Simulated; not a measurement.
Dy3AlC: a bulk modulus from differences

The cell was found from a structure generator's guess, not taken from experiment.

Level of theory: DFT PBE, scalar-relativistic, plane waves, PAW, and for the lanthanide a 4f-in-core norm-conserving potential. Settings of the last relaxation (5-atom cell): 630 eV, 6×6×6 k points, Gaussian smearing of 0.10 eV, no spin polarisation.

```cif
data_structure
_symmetry_space_group_name_H-M 'P 1'
_symmetry_Int_Tables_number 1
_cell_length_a 4.8747
_cell_length_b 4.8747
_cell_length_c 4.8747
_cell_angle_alpha 90.000
_cell_angle_beta 90.000
_cell_angle_gamma 90.000
_cell_volume 115.84
loop_
_atom_site_label
_atom_site_type_symbol
_atom_site_fract_x
_atom_site_fract_y
_atom_site_fract_z
_atom_site_occupancy
Dy1 Dy 0.50000 0.00000 0.00000 1
Dy2 Dy 0.00000 0.50000 0.00000 1
Dy3 Dy 0.00000 0.00000 0.50000 1
Al1 Al 0.50000 0.50000 0.50000 1
C1 C 0.00000 0.00000 0.00000 1
```

The cell was set to several volumes, with shape and atoms relaxed at each where symmetry leaves them free. Pressure is positive in compression, and energies count from the lowest row. No row has a gap on its mesh.

```
row  V (Å³/atom)  P (GPa)  ΔE (meV/atom)
  1       20.388    12.51           98.4
  2       21.083        ?              ?
  3       21.778     5.35           22.0
  4       22.473     2.47            5.2
  5       23.168    -0.03            0.0
  6       23.863    -2.23            4.9
  7       24.558    -4.17           18.8
  8       25.485    -6.36           49.4
```

Problem. Find B = −V·ΔP/ΔV from rows 4 and 6 and from rows 1 and 3, and from the two its slope B′ and its value B0 at zero pressure.

Solution. Rows 4 and 6 give −(22.473 + 23.863)/2 × (-2.23 − (2.47))/(23.863 − 22.473) = 78.3 GPa at a mean pressure of 0.12 GPa. Rows 1 and 3 give −(20.388 + 21.778)/2 × (5.35 − (12.51))/(21.778 − 20.388) = 108.6 GPa at a mean pressure of 8.93 GPa. So B′ = (108.6 − 78.3)/(8.93 − (0.12)) = 3.44 and B0 = 78.3 − 3.44 × (0.12) = 77.9 GPa. A third-order Birch–Murnaghan fit to all the energies gives B0 = 78.5 GPa and B′ = 3.6.

Problem. Estimate the pressure and energy of row 2.

Solution. From row 5, V0 = 23.168 × (1 + (-0.03)/77.9) = 23.159 Å³/atom. Murnaghan's form P = (B0/B′)·[(V0/V)^B′ − 1] gives (77.9/3.44) × [(23.159/21.083)^3.44 − 1] = 8.64 GPa; the computed pressure is 8.71 GPa, so the estimate is off by -0.07 GPa. The work of compression from row 3, with the mean of the two pressures, gives ΔE = 22.0 + (8.64 + 5.35)/2 × (21.778 − 21.083)/160.2 × 1000 = 52.3 meV/atom (1 eV/Å³ = 160.2 GPa); the computed value is 52.3 meV/atom.

All volumes keep the k mesh of the relaxed cell. A later test with randomly moved atoms came back to the same energy, though modes that don't fit the test's cell weren't probed.

The lanthanide is trivalent by construction, without f bands, f moments or other valences.

Wall times, where recorded: PBE single point (7 runs, 5 atoms), 8.8 to 15 s each; PBE cell relaxation (2 runs, 5 to 10 atoms), 24 s to 4.5 min each. They ran on one thread of Intel Xeon at 2.5 GHz (Skylake/Cascade Lake). Launch command: `dft run input.yaml --threads 1 --pin off --max-ram 2816MiB --backend cpu --events-out ev --progress --plain --runs-dir out`. Each time covers all that its run computed. The hosts were shared, so the times are rough. The program was a development build.
